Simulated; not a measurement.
ScOF (P4/nmm), relaxed and computed with several functionals (plane waves, PAW). Much of their spread follows the volume that each gives.

| functional | V (Å³/atom) | B₀ by P(V) fit (GPa) |
|---|---|---|
| PBEsol | 10.87 | 159 |
| HSE06 | 11.02 | 159 |
| LDA | 10.48 | 175 |
| r²SCAN | 11.00 | ? |

Fit a straight line to ln B₀ against ln V and predict the withheld value.

Least squares on the 3 shown rows: ln B₀ = -2.06 × ln V + (10.000), with a scatter of 1.2 %. For r²SCAN this gives 158. The run itself gave 162, a miss of 2.5 % of that. That is more than the scatter, but a line with two free parameters through three points leaves too little scatter to judge by, so the miss doesn't show that r²SCAN departs from the trend.

Standing as an ambient phase not checked: ScOF, P4/nmm (Sc on 2c, O on 2b, F on 2a). Unstable at this level: ScOF, P4/nmm (Sc on 2c, O on 2b, F on 2a) with PBEsol; ScOF, P4/nmm (Sc on 2c, O on 2b, F on 2a) with LDA. All cells were relaxed under the symmetry of their starts (and spin orders); stability against distortions was not tested throughout. Rows with no word on spin ran without spin polarisation.

Potentials: the later of the program's two PAW sets.

The program is a plane-wave DFT code.
